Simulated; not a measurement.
AlBRu:
```yaml
crystal:
  lattice:
    - [1.42686, -6.76704, 0.00000]
    - [1.42686, 6.76704, 0.00000]
    - [0.00000, 0.00000, 3.39708]
  atoms:
    - { symbol: Al, position: [0.69626, 0.30374, 0.25000] }
    - { symbol: Al, position: [0.30374, 0.69626, 0.75000] }
    - { symbol: B, position: [0.46920, 0.53080, 0.75000] }
    - { symbol: B, position: [0.53080, 0.46920, 0.25000] }
    - { symbol: Ru, position: [0.09436, 0.90564, 0.75000] }
    - { symbol: Ru, position: [0.90564, 0.09436, 0.25000] }
```

Relaxed with PBEsol. Special points in fractions of this cell's reciprocal vectors: Γ (0.000, 0.000, 0.000); Y (-0.500, 0.500, 0.000); C0 (-0.261, 0.739, 0.000); Σ0 (0.261, 0.261, 0.000); Z (0.000, 0.000, 0.500); A0 (0.261, 0.261, 0.500); E0 (-0.261, 0.739, 0.500); T (-0.500, 0.500, 0.500); S (0.000, 0.500, 0.000); R (0.000, 0.500, 0.500).

**Question.** List the band energies nearest the Fermi level at these points for PBEsol (plane waves, PAW).

**Answer.** In eV from the Fermi level; about four levels below and three above (degenerate sets whole), none deeper than 8.9 eV; points with the same levels are listed once.

```csv
k,below,above
Γ,-1.90 -1.69 -1.56 -1.24,1.78 2.29 2.63
Y,-1.57 -1.57 -1.23 -1.09,0.12 1.99 2.23
C0,-3.48 -3.05 -2.88 -1.54,0.07 0.71 1.13
Z,-1.34 -1.34 -0.87 -0.87,2.34 2.34 5.35 5.35
A0,-2.33 -2.33 -0.57 -0.57,0.88 0.88 1.82 1.82
T,-1.66 -1.66 -1.11 -1.11,2.22 2.22 5.49 5.49
S,-3.56 -3.06 -2.89 -1.52,0.20 0.68 1.15
R,-2.50 -2.50 -0.57 -0.57,0.96 0.96 1.64 1.64
```

Space group Cmcm. The start of the workflow was typed in or built on a structure type; neither database checked (COD, Materials Project) lists it. Its standing as an ambient phase is unchecked. The cell was relaxed with PBEsol under the symmetry of its start; its stability against distortions is not shown here. The run is not spin-polarised. Scalar-relativistic: spin–orbit coupling is off unless named, which matters more the heavier the elements.

Potentials: the earlier of the program's two PAW sets. The files were generated under PBE; for other functionals the program regenerates the frozen cores, and for LDA and PBEsol the local potential too.
